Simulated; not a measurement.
BeCdS2:
Space group P3m1 (No. 156); a = b = 3.7181 Å, c = 6.3558 Å, α = β = 90.00°, γ = 120.00°

```csv
atom,site,symmetry,x,y,z
Cd,1b,3m.,0.3333,0.6667,0.0208
S,1b,3m.,0.3333,0.6667,0.4098
Be,1c,3m.,0.6667,0.3333,0.5077
S,1c,3m.,0.6667,0.3333,0.8317
```

Relaxed at zero pressure with DFT-PBEsol with PAW potentials.

Q: The volume is raised by 9 % and shape and atoms relax at that volume. What pressure results, and how do the axes share the change?

A: -5.0 GPa; a 3.6 %, b 3.6 %, c 1.5 %; the energy rises by 28 meV/atom.

Q: The gap sampled on the k-mesh is 1.83 eV before. And after?

A: 1.78 eV.

Q: Give the new structure.

A: 
Space group P3m1 (No. 156); a = 3.8533 Å, b = 3.8533 Å, c = 6.4502 Å, α = 90.00°, β = 90.00°, γ = 120.00°

```
atom  site  symmetry       x       y       z
----  ----  --------  ------  ------  ------
Cd      1b       3m.  0.3333  0.6667  0.0148
S       1b       3m.  0.3333  0.6667  0.4086
Be      1c       3m.  0.6667  0.3333  0.5106
S       1c       3m.  0.6667  0.3333  0.8359
```

The phase is kept; no other phase was compared at this pressure.

The start of the workflow was typed in or built on a structure type; neither database checked (COD, Materials Project) lists it. Its standing as an ambient phase is unchecked. The PBEsol relaxation kept the symmetry of its start; its stability against distortions is not shown here. The volume moved by 22 % from the start of the relaxation. Scalar-relativistic: spin–orbit coupling is off unless named, which matters more the heavier the elements.

Potentials: the earlier of the program's two PAW sets. The files were generated under PBE; for other functionals the program regenerates the frozen cores, and for LDA and PBEsol the local potential too.
